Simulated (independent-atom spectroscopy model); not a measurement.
Calculated for a thin film: kinematic factor at the mean atomic weight, Rutherford cross section in the laboratory frame with L'Ecuyer screening, area = atoms × cross section. Energy loss, isotope splitting and nuclear resonances are left out, resolution is ideal, and atoms about as light as the ion give no peak. Conditions: 2 MeV ⁷Li ions, scattering angle 120°.

Question: Which composition gives this spectrum?

| energy (keV) | relative intensity |
| --- | --- |
| 898 | 17.1 |
| 1395 | 12.0 |
| 1719 | 100.0 |

In this model the signal per atom, relative to the largest, is 0.0489 for the peak at 898, 0.241 for the peak at 1395, 1.00 for the peak at 1719.

A. La₂Al₇Ni
B. LaAl₅Ni₂
C. LaAlNi
D. La₂AlNi₉

Answer: A. Assignments: 898 Al, 1395 Ni, 1719 La. Intensity over signal per atom gives Al 17.1/0.0489 ≈ 350, Ni 12.0/0.241 ≈ 50, La 100.0/1.00 ≈ 100, in the ratio 7 : 1 : 2.
